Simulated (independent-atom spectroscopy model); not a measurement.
Simulated: angle-resolved photoelectron peak ratio of a uniform film on a substrate, with effective attenuation lengths from TPP-2M inelastic mean free paths (nominal band gaps) corrected for elastic scattering by the single-scattering albedo, Dirac-Hartree-Slater cross sections, magic-angle geometry in the dipole approximation. Angles are from the surface normal. Film WO₃ (6.38 g/cm³) on GaAs (5.32 g/cm³), photon energy 9251.7 eV, peaks W 3p3/2 (film) and As 2s (substrate).

Attenuation lengths: 8.15 nm for the film peak in the film, 8.92 nm for the substrate peak in the film and 11.0 nm in the substrate.

Problem. The model is R = R∞·[1 − exp(−d/(L_f cos θ))]/exp(−d/(L_s cos θ)), with L_f and L_s the lengths of the film and substrate peaks in the film, and R∞ = 1.856 the ratio of the two bulk signals. How thick is the film?

| emission angle (°) | film/substrate ratio |
| --- | --- |
| 0 | 10.9 |
| 10 | 11.3 |
| 20 | 12.6 |
| 30 | 15.2 |
| 40 | 20.9 |
| 45 | 26.0 |
| 50 | 34.6 |
| 55 | 50.1 |

Solution. d = 17 nm. At normal emission 1 − exp(−d/L_f) = 0.876 and exp(−d/L_s) = 0.149, which gives R ≈ 10.9.
